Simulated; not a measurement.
## A C vacancy next to In started on a C site in diamond, 63 atoms, charge 0

All numbers below come from DFT, PBEsol, PAW, plane waves.

The input as it was run:

```yaml
crystal:
  lattice:
    - [7.107606, 0.000000, 0.000000]
    - [0.000000, 7.107606, 0.000000]
    - [0.000000, 0.000000, 7.107606]
  atoms:
    - { symbol: C, position: [0.001840, 0.003432, 0.998111] }
    - { symbol: C, position: [0.999031, 0.001325, 0.495653] }
    - { symbol: C, position: [0.003061, 0.498951, 0.003934] }
    - { symbol: C, position: [0.001118, 0.501539, 0.502254] }
    - { symbol: C, position: [0.501513, 0.001744, 0.002930] }
    - { symbol: C, position: [0.498005, 0.001000, 0.496878] }
    - { symbol: C, position: [0.500645, 0.494583, 0.999697] }
    - { symbol: C, position: [0.126448, 0.126350, 0.126044] }
    - { symbol: C, position: [0.128155, 0.126789, 0.630692] }
    - { symbol: C, position: [0.126064, 0.620319, 0.121897] }
    - { symbol: C, position: [0.122194, 0.623824, 0.627008] }
    - { symbol: C, position: [0.624055, 0.124352, 0.124452] }
    - { symbol: C, position: [0.626149, 0.123629, 0.624211] }
    - { symbol: C, position: [0.626987, 0.625302, 0.121817] }
    - { symbol: C, position: [0.255666, 0.245546, 0.996184] }
    - { symbol: C, position: [0.249596, 0.251442, 0.502529] }
    - { symbol: C, position: [0.249604, 0.751136, 0.994821] }
    - { symbol: C, position: [0.252486, 0.751209, 0.501829] }
    - { symbol: C, position: [0.750997, 0.246890, 0.999904] }
    - { symbol: C, position: [0.749251, 0.248065, 0.497865] }
    - { symbol: C, position: [0.750449, 0.750684, 0.999641] }
    - { symbol: C, position: [0.745776, 0.749793, 0.503154], spin: 0.143 }
    - { symbol: C, position: [0.375202, 0.374760, 0.124589] }
    - { symbol: C, position: [0.371278, 0.375061, 0.618787], spin: 0.143 }
    - { symbol: C, position: [0.375867, 0.872384, 0.126257] }
    - { symbol: C, position: [0.377952, 0.878234, 0.622278] }
    - { symbol: C, position: [0.872001, 0.374340, 0.121221] }
    - { symbol: C, position: [0.878073, 0.374356, 0.626579] }
    - { symbol: C, position: [0.873864, 0.873866, 0.126331] }
    - { symbol: C, position: [0.874428, 0.876344, 0.623757] }
    - { symbol: C, position: [0.251819, 0.007271, 0.250531] }
    - { symbol: C, position: [0.252272, 0.001697, 0.743412] }
    - { symbol: C, position: [0.251066, 0.499932, 0.253449] }
    - { symbol: C, position: [0.248997, 0.501193, 0.751228] }
    - { symbol: C, position: [0.750263, 0.001445, 0.249308] }
    - { symbol: C, position: [0.749283, 0.995313, 0.748008] }
    - { symbol: C, position: [0.747499, 0.501344, 0.250895] }
    - { symbol: C, position: [0.748936, 0.505137, 0.748252], spin: 0.143 }
    - { symbol: C, position: [0.369248, 0.124929, 0.375493] }
    - { symbol: C, position: [0.377183, 0.123287, 0.870974] }
    - { symbol: C, position: [0.372679, 0.622540, 0.372634], spin: 0.143 }
    - { symbol: C, position: [0.369135, 0.622715, 0.875901] }
    - { symbol: C, position: [0.872830, 0.126383, 0.379055] }
    - { symbol: C, position: [0.879159, 0.123100, 0.875374] }
    - { symbol: C, position: [0.872227, 0.626949, 0.379150] }
    - { symbol: C, position: [0.879327, 0.622565, 0.872638] }
    - { symbol: C, position: [0.001661, 0.252865, 0.254763] }
    - { symbol: C, position: [0.999770, 0.251113, 0.745940] }
    - { symbol: C, position: [0.999247, 0.751819, 0.248881] }
    - { symbol: C, position: [0.004273, 0.754699, 0.748806] }
    - { symbol: C, position: [0.501496, 0.252518, 0.249549] }
    - { symbol: C, position: [0.502893, 0.251051, 0.748476] }
    - { symbol: C, position: [0.496176, 0.752334, 0.247805] }
    - { symbol: C, position: [0.497965, 0.750540, 0.749805], spin: 0.143 }
    - { symbol: C, position: [0.122860, 0.379917, 0.375537] }
    - { symbol: C, position: [0.121117, 0.377250, 0.876079] }
    - { symbol: C, position: [0.118822, 0.874130, 0.373687] }
    - { symbol: C, position: [0.123300, 0.877132, 0.874092] }
    - { symbol: C, position: [0.619637, 0.370797, 0.379296], spin: 0.143 }
    - { symbol: C, position: [0.625549, 0.375460, 0.873278] }
    - { symbol: C, position: [0.631507, 0.875403, 0.375861] }
    - { symbol: C, position: [0.626438, 0.872973, 0.876112] }
    - { symbol: In, position: [0.627808, 0.620746, 0.622723], spin: 0.143 }
  symmetry: { detect: false }
kpoints:
  mp_grid: { grid: [1, 1, 1], shift: [0.25, 0.25, 0.25] }
hamiltonian:
  xc: pbesol
magnetization:
  spin_polarized: true
scf:
  occupations: { method: fermi_dirac, width: 0.01 }
relax:
  f_tol: 0.03
  max_steps: 80
  escape_saddle: false
  adjacent_minimum: "off"
output:
  forces: true
  eigenvalues: true
  populations: true
  write_density: true
  write_potential: true
  elf: true
  volumetric_format: npy
```

Started with:

```sh
dft run in.yaml --threads 4 --pin off --max-ram 42750MiB --runs-dir r --events-out ev --progress --plain --backend cuda --devices 0, --max-vram 37GiB
```

Output (machine lines and repeated set-up lines are left out; […] marks rows cut from tables):

```
Pseudopotentials: kind: paw
Functional definition: PBEsol
  exchange = pbesol_x
  correlation = pbesol_c
Crystal: 63 atoms, lattice volume = 359.062 Å³
Basis set: ecut = 420 eV, 7075 PW (Γ), exchange–correlation on 96×96×96 points (8 copies of the dense FFT grid, shifted against one another)
Bands: 195, of which v1, the nominal top of the filled ones, is band 131 counted from 1 (130 counted from 0)
Symmetry: 1 space group operations
k-points: 1
Non-local potential: C, projectors of the file, l = 0: 2, l = 1: 2, l = 2: 1
Non-local potential: In, projectors of the file, l = 0: 2, l = 1: 2, l = 2: 2, l = 3: 2
[…]
Initial density: superposition of atomic densities (chi_scale 0.1, normalization cell, long waves kept (reshape's long-wave potential 0.27 eV rms))
Starting moments: Σ|m| = 1.001 μB on 7 of 63 sites
Initial wavefunctions: pseudopotential atomic-orbital guess
Functional: x = pbesol(κ = 0.804, μ = 0.12345679012345678), c = pbesol(β = 0.046)
SCF iter   1: F=—  HF=-20806.704596 eV  |F-HF|=—  |Δ(HF+E_count)|=         —  Δρ=7.43e-2 (↑7.38e-2 ↓7.43e-2)  dr2=6.77e1  dr2_m=1.80e-1  M=0.997 μB ∫|m|=1.063 μB  β_m=0.30  ethr=3.10e-3  ⟨swp⟩=7.0  Hψ=1752  notcnv=0  defer=35
[…]
spin=Collinear: Resta preconditioning applied to the charge; magnetization (m = ρ↑ − ρ↓) channel mixes plain (no charge-response kernel on spin).
SCF iter   2: F=—  HF=-20796.025508 eV  |F-HF|=—  |Δ(HF+E_count)|=    1.07e1  Δρ=5.15e-2 (↑5.14e-2 ↓5.15e-2)  dr2=3.04e1  dr2_m=8.61e-2  M=1.000 μB ∫|m|=1.057 μB  β_m=0.30  ethr=3.10e-3  ⟨swp⟩=3.0  Hψ=733  notcnv=0  defer=108
[…]
Mixer restart at iter 7: flushing history
spin-set hold released at iteration 7 (site moments contracting): the magnetisation degrees of freedom join the quasi-Newton model from the next iteration; the mixer history was flushed
[…]
SCF 1 converged in 14 iterations: F = -20786.166658 eV  dr2 = 8.49e-7
[…]
relax step   1: F+E_penalty+E_count = -20786.16665796 eV  Δ(F+E_penalty+E_count) = +0.000e0 eV  max|allowed force component| = 2.794e1 eV/Å  Δτ_max = 0.0000 Å  (14 SCF iters, dr2 threshold 2.25e-5 eV, accepted)
Initial density: handed on by an earlier stage of this run
Starting moments: Σ|m| = 1.001 μB on 7 of 63 sites; this step starts from the density that it was given
Initial wavefunctions: those handed on with the density
[…]
spin=Collinear: Resta preconditioning applied to the charge; magnetization (m = ρ↑ − ρ↓) channel mixes plain (no charge-response kernel on spin).
[…]
relax step   2: F+E_penalty+E_count = -20801.74075475 eV  Δ(F+E_penalty+E_count) = -1.557e1 eV  max|allowed force component| = 1.099e1 eV/Å  Δτ_max = 0.1949 Å  (10 SCF iters, dr2 threshold 1.00e-4 eV, accepted)
[…]
spin=Collinear: Resta preconditioning applied to the charge; magnetization (m = ρ↑ − ρ↓) channel mixes plain (no charge-response kernel on spin).
relax step   3: F+E_penalty+E_count = -20805.76186668 eV  Δ(F+E_penalty+E_count) = -4.021e0 eV  max|allowed force component| = 5.619e0 eV/Å  Δτ_max = 0.1948 Å  (11 SCF iters, dr2 threshold 1.00e-4 eV, accepted)
[…]
spin=Collinear: Kerker preconditioning applied to the charge; magnetization (m = ρ↑ − ρ↓) channel mixes plain (no charge-response kernel on spin).
[…]
spin=Collinear: Resta preconditioning applied to the charge; magnetization (m = ρ↑ − ρ↓) channel mixes plain (no charge-response kernel on spin).
relax step   4: F+E_penalty+E_count = -20807.21920626 eV  Δ(F+E_penalty+E_count) = -1.457e0 eV  max|allowed force component| = 2.141e0 eV/Å  Δτ_max = 0.1977 Å  (10 SCF iters, dr2 threshold 1.00e-4 eV, accepted)
[…]
spin=Collinear: Resta preconditioning applied to the charge; magnetization (m = ρ↑ − ρ↓) channel mixes plain (no charge-response kernel on spin).
[…]
relax step   5: F+E_penalty+E_count = -20807.73462135 eV  Δ(F+E_penalty+E_count) = -5.154e-1 eV  max|allowed force component| = 2.445e-1 eV/Å  Δτ_max = 0.2000 Å  (12 SCF iters, dr2 threshold 1.00e-4 eV, accepted)
[…]
preconditioner: auto → Kerker (q_TF=auto, 2.587 Å⁻¹)  [metal: Δε(μ)=0.013 eV  Ē_g=17.147 eV  σ=0.010 eV  W_gap=0.33  n_scr=92 (ndim 8)  ℏωp=31.7 eV  f_vac=0.000  D(μ)=44.72/eV (n_scr^D=618)]
spin=Collinear: Kerker preconditioning applied to the charge; magnetization (m = ρ↑ − ρ↓) channel mixes plain (no charge-response kernel on spin).
[…]
SCF 6 converged in 7 iterations: F = -20807.742190 eV  dr2 = 2.72e-6
relax step   6: F+E_penalty+E_count = -20807.74218960 eV  Δ(F+E_penalty+E_count) = -7.568e-3 eV  max|allowed force component| = 4.108e-2 eV/Å  Δτ_max = 0.0116 Å  (7 SCF iters, dr2 threshold 3.74e-6 eV, accepted)
[…]
preconditioner: auto → Kerker (q_TF=auto, 2.587 Å⁻¹)  [metal: Δε(μ)=0.003 eV  Ē_g=17.146 eV  σ=0.010 eV  W_gap=0.06  n_scr=92 (ndim 8)  ℏωp=31.7 eV  f_vac=0.000  D(μ)=49.79/eV (n_scr^D=750)]
spin=Collinear: Kerker preconditioning applied to the charge; magnetization (m = ρ↑ − ρ↓) channel mixes plain (no charge-response kernel on spin).
[…]
SCF iter   7: F=—  HF=-20807.742483 eV  |F-HF|=—  |Δ(HF+E_count)|=   6.81e-8  Δρ=4.60e-6 (↑4.60e-6 ↓1.70e-6)  dr2=1.75e-7  dr2_m=1.53e-8  M=1.000 μB ∫|m|=1.093 μB  β_m=0.68  ethr=4.25e-10  ⟨swp⟩=2.0  Hψ=285  notcnv=0  defer=111
SCF iter   8: F=-20807.742483 eV  HF=-20807.742483 eV  |F-HF|=1.81e-8  |Δ(HF+E_count)|=   1.76e-8  Δρ=1.24e-6 (↑1.24e-6 ↓6.67e-7)  dr2=2.21e-8  dr2_m=9.09e-10  M=1.000 μB ∫|m|=1.093 μB  ethr=3.83e-11  ⟨swp⟩=14.0  Hψ=2424  notcnv=0
SCF 7 converged in 8 iterations: F = -20807.742483 eV  dr2 = 2.21e-8
relax step   7: F+E_penalty+E_count = -20807.74248259 eV  Δ(F+E_penalty+E_count) = -2.930e-4 eV  max|allowed force component| = 5.451e-3 eV/Å  Δτ_max = 0.0020 Å  (8 SCF iters, accepted)
SCF converged after 8 iterations
Magnetization: 1.0000 μB (131.0000 up, 130.0000 down)
Absolute magnetization: 1.0967 μB (∫|ρ↑−ρ↓|, with the PAW one-centre terms)
Spin contamination: 0.0022 ħ² per cell (⟨S²⟩ above its minimum at these occupations)
Per-site moments (μB) at R_I (Å): [(0.0014930908050682988, 0.631844194950703), (0.007052814250984485, 0.6275961074196005), (0.007076213778818293, 0.6276719003419872), (0.0012021390921565123, 0.6312106606437564), (0.007067104210430214, 0.6276366206465485), (0.0012000251053612885, 0.6312080974007341), (0.0012057092064530724, 0.6312024586278907), (0.001492442260848789, 0.6318444189595022), (0.0070510
Free energy (F): -20807.742483 eV
Harris-Foulkes:  -20807.742483 eV  (|F-HF|=1.81e-8)
Internal energy: -20807.728620 eV  (E = F + TS)
E sigma→0 (E₀):  -20807.735551 eV
Entropy (-TS):   -0.013863 eV (-0.220 meV/atom)
Fermi energy:    15.309289 eV
--- Per-component energies (eV) ---
  E_band       = 1212.555656
  E_kinetic    = 6006.227320
  E_local      = -4593.207917  (includes V_loc(G=0)·N_el)
  E_nonlocal   = 2035.620467
  E_hartree    = 1174.588120
  E_xc         = -3228.942250
  E_vxc        = -3855.807567  (∫ρ·V_xc dr)
  E_paw        = -9999.452735  (= ΣΔE_a)
  E_vpaw       = -729.453199  (= ΣTr[D̂ρ^β])
  E_aug_tail   = 0.000552  (compensation charges beyond the density's cutoff)
  E_ewald      = -12204.106310
  E_core_change = 1.544134  (= ΣΔE_core)
  E_smearing   = -0.013863  (= −TS)
  E_closure    = -0.000000  (closes the sum)
  Σ components = -20807.742483   (vs F -20807.742483, Δ=0.00e0)
--- Forces (eV/Å), atoms counted from 1 ---
  atom   1  C      0.00057674     0.00006654     0.00036850
  atom   2  C     -0.00035008    -0.00013305    -0.00016943
  atom   3  C     -0.00025175    -0.00545118     0.00074128
  atom   4  C     -0.00092285    -0.00003203    -0.00179749
  atom   5  C     -0.00256274    -0.00077172    -0.00025835
  atom   6  C     -0.00039819    -0.00296317    -0.00125563
  atom   7  C     -0.00171358    -0.00005943    -0.00065706
  atom   8  C      0.00027172    -0.00065991     0.00008739
  atom   9  C     -0.00119542     0.00105124    -0.00220641
  atom  10  C      0.00210859     0.00443543     0.00080501
  atom  11  C      0.00078737     0.00187190    -0.00017194
  atom  12  C      0.00121412     0.00291244    -0.00190688
  atom  13  C      0.00177206    -0.00065377     0.00154551
  atom  14  C     -0.00023413     0.00078898    -0.00042907
  atom  15  C     -0.00033032     0.00011048     0.00063519
  atom  16  C      0.00018317    -0.00127555     0.00261551
  atom  17  C     -0.00068811    -0.00065841     0.00066294
  atom  18  C      0.00032046     0.00210655     0.00246069
  atom  19  C      0.00120280    -0.00026799     0.00004325
  atom  20  C     -0.00027936     0.00065425     0.00329218
  atom  21  C     -0.00054009     0.00064327     0.00074202
  atom  22  C     -0.00094270     0.00039978     0.00363614
  atom  23  C      0.00059642    -0.00044559     0.00052415
  atom  24  C     -0.00243180    -0.00118475    -0.00115195
  atom  25  C     -0.00010541    -0.00080634    -0.00015452
[…]
  atom  39  C      0.00127960     0.00074595     0.00243265
  atom  40  C      0.00085778    -0.00039579     0.00016410
  atom  41  C      0.00029299    -0.00110144     0.00040050
  atom  42  C     -0.00073805     0.00086643     0.00089074
  atom  43  C     -0.00147099     0.00021753    -0.00036517
  atom  44  C     -0.00042076    -0.00029329    -0.00017188
  atom  45  C      0.00198718     0.00118891    -0.00172072
  atom  46  C     -0.00072190     0.00238472    -0.00137569
  atom  47  C      0.00032495     0.00072836     0.00066566
  atom  48  C     -0.00063503     0.00136560     0.00104904
  atom  49  C      0.00058045    -0.00186352    -0.00139732
  atom  50  C      0.00048372     0.00040601    -0.00049727
  atom  51  C      0.00028693    -0.00013563     0.00168504
  atom  52  C     -0.00018376     0.00051523    -0.00136608
  atom  53  C      0.00132214     0.00207827    -0.00115812
  atom  54  C      0.00195595    -0.00141047     0.00152384
  atom  55  C      0.00084113     0.00014724     0.00171345
  atom  56  C     -0.00054717     0.00206388     0.00139491
  atom  57  C      0.00099744    -0.00252412    -0.00062188
  atom  58  C     -0.00004149    -0.00048025     0.00045649
  atom  59  C      0.00009200     0.00152472    -0.00398961
  atom  60  C     -0.00206846    -0.00074864     0.00121845
  atom  61  C      0.00092132     0.00347429    -0.00325437
  atom  62  C      0.00005668    -0.00027804    -0.00035347
  atom  63  In     0.00120413    -0.00118971     0.00103100
  max |Σ_I F_I| component: 2.39e-5 eV/Å
--- Band table (eV) ---
  k-point 0 ↑: bands = ["-7.4255", "-6.4003", "-6.4001", "-5.9542", "-5.2733", "-5.2731", "-4.7306", "-4.1533", "-4.1531", "-3.9524", "-3.7330", "-3.1598", "-3.1596", "-3.1526", "-2.8429", "-2.8426", "-2.4896", "-2.1930", "-2.1929", "-1.3849", "-1.3846", "-1.2788", "-0.8874", "-0.8874", "-0.7435", "-0.7347", "-0.7342", "-0.2635", "-0.2634", "-0.2505", "-0.2056", "-0.0521", "0.1528", "0.1530", "0.4 …
  k-point 0 ↓: bands = ["-7.4090", "-6.3816", "-6.3813", "-5.9395", "-5.2530", "-5.2528", "-4.7067", "-4.1344", "-4.1341", "-3.9324", "-3.7110", "-3.1381", "-3.1355", "-3.1352", "-2.8157", "-2.8153", "-2.4752", "-2.1665", "-2.1664", "-1.3522", "-1.3518", "-1.2569", "-0.8591", "-0.8590", "-0.7199", "-0.6936", "-0.6930", "-0.2481", "-0.2481", "-0.2088", "-0.1902", "-0.0235", "0.1741", "0.1742", "0.4 …
--- Relaxed structure (7 steps of the walk, 7 accepted, 0 SCFs on fresh bases) ---
  F+E_penalty+E_count = -20807.74248259 eV   max|allowed force component| = 5.451e-3 eV/Å
  atoms:
    - { symbol: C, position: [0.0003773229950576139, 0.0005957045360536313, 1.0000332067411226] }
    - { symbol: C, position: [1.001357944302135, 0.0015710584382246302, 0.5009314425964827] }
    - { symbol: C, position: [0.001351467374013514, 0.5015025681620081, 0.0009974173072807653] }
    - { symbol: C, position: [0.0021089358921534077, 0.501172645809438, 0.5006289342996589] }
    - { symbol: C, position: [0.5012846214064418, 0.0015707567338487478, 0.0010085448811537991] }
    - { symbol: C, position: [0.5009593288527084, 0.002332301781211251, 0.5006236149921767] }
    - { symbol: C, position: [0.5009762358286758, 0.501181056969744, 1.0017596762054275] }
    - { symbol: C, position: [0.12660442545652298, 0.12682858961035914, 0.12625255396136806] }
    - { symbol: C, position: [0.12565099460251522, 0.12585398943557508, 0.6253777347973667] }
    - { symbol: C, position: [0.12562448021271877, 0.6259232715746398, 0.12528303660360438] }
    - { symbol: C, position: [0.12488239928233534, 0.6262368442338544, 0.6256755168773234] }
    - { symbol: C, position: [0.6257174824249478, 0.1258416910721253, 0.12530245498611403] }
    - { symbol: C, position: [0.6260226238321448, 0.12510156484235518, 0.6256714635156773] }
    - { symbol: C, position: [0.6260243596740601, 0.6262388618630021, 0.12454231365572481] }
    - { symbol: C, position: [0.25156162963820716, 0.2517773737639477, 1.0028811268823035] }
    - { symbol: C, position: [0.2518781225156642, 0.2520982358707513, 0.503418756949253] }
    - { symbol: C, position: [0.24767735756321732, 0.7520079033188745, 1.0026569855416854] }
    - { symbol: C, position: [0.24659602520986118, 0.7562098591862961, 0.4993383003633982] }
    - { symbol: C, position: [0.7517869716315833, 0.24789002800518517, 1.0026647703053193] }
    - { symbol: C, position: [0.7560007215230449, 0.2468136471152044, 0.4993417122530624] }
    - { symbol: C, position: [0.7492780402343181, 0.7494883412661181, 0.9981760755093871] }
    - { symbol: C, position: [0.762275156711846, 0.7624877134081531, 0.48261869027439946] }
    - { symbol: C, position: [0.3777120326002533, 0.37793253847320357, 0.12811233703999403] }
    - { symbol: C, position: [0.3647351726433087, 0.36494012255519626, 0.6436711037251537] }
    - { symbol: C, position: [0.37519987090921103, 0.879533366299561, 0.12363222369201907] }
    - { symbol: C, position: [0.3709969524124538, 0.8806006841395426, 0.626958172482162] }
    - { symbol: C, position: [0.8793081619468497, 0.3754166596650843, 0.12363502537904238] }
    - { symbol: C, position: [0.8803906451614418, 0.37120316552461263, 0.6269595723541995] }
    - { symbol: C, position: [0.8754287311529874, 0.8756439464678624, 0.12341152924130115] }
    - { symbol: C, position: [0.8751195679233794, 0.8753327239272074, 0.622870356576391] }
    - { symbol: C, position: [0.2515485228648938, 0.0034543239145223637, 0.25119792383884737] }
    - { symbol: C, position: [0.24767497631034038, 0.0032271009149979412, 0.7514511169817724] }
    - { symbol: C, position: [0.25186119882196767, 0.5040012014164229, 0.25151059933127073] }
    - { symbol: C, position: [0.24662210681387442, 0.4999277025518116, 0.7556423592937397] }
    - { symbol: C, position: [0.7517999090934065, 0.003217096629429075, 0.24733682336751536] }
    - { symbol: C, position: [0.7492779760929237, 0.9987426647300222, 0.7489323065845191] }
    - { symbol: C, position: [0.7559926287721557, 0.49991881429050644, 0.24626652716212913] }
    - { symbol: C, position: [0.76227144910639, 0.4831909786355144, 0.7619204684782853] }
    - { symbol: C, position: [0.37770457943330277, 0.12868091363512793, 0.37735010306873745] }
    - { symbol: C, position: [0.37520268578747223, 0.12419979956703292, 0.8789700632322571] }
    - { symbol: C, position: [0.36469693826675803, 0.6442370150990314, 0.36435967673295894] }
    - { symbol: C, position: [0.37100520411481336, 0.6275090169428948, 0.8800338548956753] }
    - { symbol: C, position: [0.8793254438227741, 0.12419225620266147, 0.37485613283551894] }
    - { symbol: C, position: [0.8754346979485615, 0.12397099472974493, 0.8750875079288573] }
    - { symbol: C, position: [0.8803768908771706, 0.6274974281131751, 0.3706610352729058] }
    - { symbol: C, position: [0.875116665654673, 0.6234176091568758, 0.8747711831024843] }
    - { symbol: C, position: [0.0032322877315010003, 0.25177181256555303, 0.2512040468916149] }
    - { symbol: C, position: [1.0030171937673462, 0.2478843925509394, 0.7514407377111766] }
    - { symbol: C, position: [1.003002186921031, 0.7520108659944786, 0.2473359575817074] }
    - { symbol: C, position: [-0.0014776492198977603, 0.7494889362470403, 0.748933344720944] }
    - { symbol: C, position: [0.5037784396726215, 0.2520878901839628, 0.25152082135665477] }
    - { symbol: C, position: [0.49970648108399696, 0.24682431937442298, 0.7556501995880047] }
    - { symbol: C, position: [0.49968586910302115, 0.7562048277627471, 0.2462607489249203] }
    - { symbol: C, position: [0.48296890495385614, 0.7625024145371129, 0.7619209470179996] }
    - { symbol: C, position: [0.1284608314768732, 0.37792927504325446, 0.3773539140771346] }
    - { symbol: C, position: [0.12398921050618265, 0.3754128872052143, 0.8789574604266823] }
    - { symbol: C, position: [0.1239746060852503, 0.879542355500283, 0.3748549201496923] }
    - { symbol: C, position: [0.12375368862605664, 0.8756485042950556, 0.8750846538001256] }
    - { symbol: C, position: [0.6440174598328107, 0.3649209428740928, 0.3643856278006723] }
    - { symbol: C, position: [0.6273037446080468, 0.371212512007783, 0.8800369714002432] }
    - { symbol: C, position: [0.6272832502394629, 0.8805865919345566, 0.37066312005831964] }
    - { symbol: C, position: [0.6232126195663302, 0.8753347287155145, 0.8747710658059799] }
    - { symbol: In, position: [0.5634882193499774, 0.5637206126289792, 0.5631391305911033] }
--- Löwdin populations: 63 sites ---
  site symbol       q [e]    m [muB]
     0      C      3.9829     0.0024
     1      C      3.9817     0.0123
[…]
    61      C      3.9788    -0.0051
    62     In     12.0971    -0.0019
  spilling = 0.003317 (of n_electrons = 261.000000)
```

Total energies depend on the potentials used, so only differences within one code and one set of settings carry meaning.

Time: 22 s of wall time on one NVIDIA H100 with 4 processor threads, on a host shared with other runs; peak host memory 1.3 GiB.
